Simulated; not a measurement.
Input:

Input:
```yaml
crystal:
  lattice:
    - [3.8460379214, 0.0, 0.0]
    - [0.0, 3.8460379214, 0.0]
    - [0.0, 0.0, 3.8460379214]
  atoms:
    - { symbol: Li, position: [0.0, 0.0, 0.0] }
    - { symbol: Pd, position: [0.0, 0.5, 0.5] }
    - { symbol: Pd, position: [0.5, 0.0, 0.5] }
    - { symbol: Pd, position: [0.5, 0.5, 0.0] }
kpoints:
  mp_grid: { grid: [11, 11, 11] }
  band_path:
    path:
      - [[0.0, 0.0, 0.0], [0.0, 0.5, 0.0], [0.5, 0.5, 0.0], [0.0, 0.0, 0.0], [0.5, 0.5, 0.5], [0.0, 0.5, 0.0]]  # Γ-X-M-Γ-R-X
      - [[0.5, 0.5, 0.5], [0.5, 0.5, 0.0]]  # R-M
    npoints: 18
hamiltonian:
  xc: r2scan
  pseudopotentials: { kind: paw }
scf:
  n_extra_bands: 8
  convergence: { dr2_threshold: 0.0000000001 }
  occupations: { method: gaussian, width: 0.1 }
checkpoint: { write: metal.run }
output:
  forces: true
  stress: true
  eigenvalues: true
  cutoff_correction: 700 eV
  dos:
    e_range: [-15.0, 12.0]
    de: 0.05
    nscf_kmesh: { grid: [16, 16, 16] }
    projected: { site_lists: { cell: [Li, Pd] } }
```

Output (shortened):

```
Pseudopotential: Li, paw, valence charge 3
Pseudopotential: Pd, paw, valence charge 18
Functional definition: r2SCAN
Crystal: 4 atoms, lattice volume = 56.891 Å³
Basis set: ecut = 500 eV, 1419 PW (Γ), exchange–correlation on 120×120×120 points (64 copies of the dense FFT grid, shifted against one another)
Bands: 37, of which v1, the nominal top of the filled ones, is band 29 counted from 1 (28 counted from 0)
Symmetry: 48 space group operations
Space group: Pm-3m (ITA 221), of the structure as read, at distance tolerance 3.8e-5 Å
k-points: 56 of 1331
SCF iter   1: F=—  HF=-21163.352078 eV  |F-HF|=—  |Δ(HF+E_count)|=         —  Δρ=1.93e-2  dr2=1.84e-1  dr2_τ=4.02e-2  ethr=1.77e-3  ⟨swp⟩=5.6  Hψ=8405  notcnv=0  defer=31
preconditioner: auto → Kerker (q_TF=auto, 2.729 Å⁻¹)
SCF iter   2: F=—  HF=-21163.392752 eV  |F-HF|=—  |Δ(HF+E_count)|=   4.07e-2  Δρ=7.81e-3  dr2=1.55e-2  dr2_τ=3.78e-3  ethr=3.22e-4  ⟨swp⟩=2.3  Hψ=3577  notcnv=0  defer=143
SCF iter   3: F=—  HF=-21163.395807 eV  |F-HF|=—  |Δ(HF+E_count)|=   3.05e-3  Δρ=3.95e-3  dr2=9.13e-3  dr2_τ=2.50e-4  ethr=2.72e-5  ⟨swp⟩=2.3  Hψ=3293  notcnv=0  defer=143
SCF iter   4: F=—  HF=-21163.394895 eV  |F-HF|=—  |Δ(HF+E_count)|=   9.12e-4  Δρ=8.70e-4  dr2=6.97e-4  dr2_τ=2.77e-5  ethr=1.60e-5  ⟨swp⟩=2.2  Hψ=2696  notcnv=0  defer=143
SCF iter   5: F=—  HF=-21163.394997 eV  |F-HF|=—  |Δ(HF+E_count)|=   1.02e-4  Δρ=4.03e-4  dr2=1.01e-4  dr2_τ=3.13e-6  ethr=1.22e-6  ⟨swp⟩=2.0  Hψ=2592  notcnv=0  defer=143
SCF iter   6: F=—  HF=-21163.395003 eV  |F-HF|=—  |Δ(HF+E_count)|=   5.77e-6  Δρ=1.32e-4  dr2=8.64e-6  dr2_τ=2.40e-7  ethr=1.77e-7  ⟨swp⟩=2.3  Hψ=2772  notcnv=0  defer=143
SCF iter   7: F=—  HF=-21163.395007 eV  |F-HF|=—  |Δ(HF+E_count)|=   4.35e-6  Δρ=2.52e-5  dr2=3.36e-7  dr2_τ=9.69e-9  ethr=1.52e-8  ⟨swp⟩=2.0  Hψ=2855  notcnv=0  defer=143
SCF iter   8: F=—  HF=-21163.395008 eV  |F-HF|=—  |Δ(HF+E_count)|=   1.40e-6  Δρ=6.01e-6  dr2=2.12e-8  dr2_τ=5.51e-10  ethr=5.90e-10  ⟨swp⟩=2.1  Hψ=3206  notcnv=0  defer=143
SCF iter  11: F=-21163.395008 eV  HF=-21163.395008 eV  |F-HF|=7.28e-12  |Δ(HF+E_count)|=  1.38e-10  Δρ=8.52e-8  dr2=2.28e-12  dr2_τ=1.43e-13  ethr=1.00e-12  ⟨swp⟩=8.8  Hψ=8731  notcnv=0
SCF 1 converged in 11 iterations: F = -21163.395008 eV  dr2 = 2.28e-12
NSCF: frozen V_eff on 110 k-points
NSCF: frozen V_eff on 165 k-points
SCF converged after 11 iterations
Free energy (F): -21163.395008 eV
Harris-Foulkes:  -21163.395008 eV  (|F-HF|=7.28e-12)
Internal energy: -21163.371949 eV  (E = F + TS)
E sigma→0 (E₀):  -21163.383478 eV
Entropy (-TS):   -0.023060 eV (-5.765 meV/atom)
Estimated correction to a cutoff of 700 eV: -0.015575 eV
Fermi energy:    15.677518 eV
--- Per-component energies (eV) ---
  E_band       = -722.662689
  E_kinetic    = 1571.655818
  E_local      = -6484.908250  (includes V_loc(G=0)·N_el)
  E_nonlocal   = 618.889270
  E_hartree    = 2646.960510
  E_xc         = -492.125042
  E_vxc        = -714.545377  (∫ρ·V_xc dr)
  E_paw        = -11338.732586  (= ΣΔE_a)
  E_vpaw       = -1060.683866  (= ΣTr[D̂ρ^β])
  E_aug_tail   = 0.000233  (compensation charges beyond the density's cutoff)
  E_vtau       = 53.008448  (kinetic-family band-sum trace: ∫τ·v_τ [+ j·A + Jᵃ·Aᵃ] dr)
  E_ewald      = -7683.755643
  E_core_change = -1.356260  (= ΣΔE_core)
  E_smearing   = -0.023060  (= −TS)
  E_closure    = 0.000000  (closes the sum)
  Σ components = -21163.395008   (vs F -21163.395008, Δ=0.00e0)
  [band-id]    e_kinetic+e_local+e_nonlocal+2·e_hartree+e_vxc+e_vpaw+e_augmentation_tail+e_vtau = -722.662702   (vs E_band -722.662689, Δ=-1.37e-5)
--- Forces (eV/Å), atoms counted from 1 ---
  atom   1  Li     0.00000000     0.00000000     0.00000000
  atom   2  Pd     0.00000000     0.00000000     0.00000000
  atom   3  Pd     0.00000000     0.00000000     0.00000000
  atom   4  Pd     0.00000000     0.00000000     0.00000000
  max |Σ_I F_I| component: 0.0 eV/Å
--- Stress (GPa, compression-positive) ---
        0.014718       0.000000       0.000000
        0.000000       0.014718       0.000000
        0.000000       0.000000       0.014718
  P = ⅓ Tr σ = 0.0147 GPa (0.147 kbar)
--- Band table (eV; the first three rows and the last of 56) ---
  k-point 0: bands = ["-70.7354", "-70.6664", "-70.6664", "-35.7891", "-35.7891", "-35.7891", "-35.5374", "-35.5374", "-35.5374", "-35.4512", "-35.4512", "-35.4512", "-30.8454", "9.0699", "10.3004", "11.0625", "11.0625", "11.0625", "11.4434", "11.4434", …
  k-point 1: bands = ["-70.7341", "-70.6676", "-70.6664", "-35.7855", "-35.7855", "-35.7830", "-35.5384", "-35.5384", "-35.5377", "-35.4583", "-35.4539", "-35.4539", "-30.8452", "9.1644", "10.3619", "11.0852", "11.1137", "11.1137", "11.4500", "11.5164", …
  k-point 2: bands = ["-70.7305", "-70.6712", "-70.6663", "-35.7753", "-35.7753", "-35.7649", "-35.5419", "-35.5419", "-35.5385", "-35.4786", "-35.4609", "-35.4609", "-30.8448", "9.4358", "10.5344", "11.1487", "11.2651", "11.2651", "11.4805", "11.7273", …
  k-point 55: bands = ["-70.6900", "-70.6886", "-70.6886", "-35.9328", "-35.7056", "-35.7049", "-35.7049", "-35.5169", "-35.5169", "-35.4262", "-35.4262", "-35.4256", "-30.8442", "10.9177", "10.9423", "11.0045", "11.0045", "12.6791", "12.6791", "12.7431", …
```

Cost: very roughly 50 core-seconds on shared cores.

The first step of the workflow began from a Materials Project structure, measured or hypothetical; the Crystallography Open Database copy checked does not list it. With Li and Pd taken as one species the cell has the higher symmetry Fm-3m, so it may be an ordered model of a mixed-site phase. Whether it is the stable phase at ambient conditions was not checked. Symmetry was held in the r²SCAN relaxation; its stability against distortions is not shown here. No spin polarisation was allowed. Spin–orbit coupling is left out wherever it is not named.

Potentials: the later of the program's two PAW sets.

The program is a plane-wave DFT code.
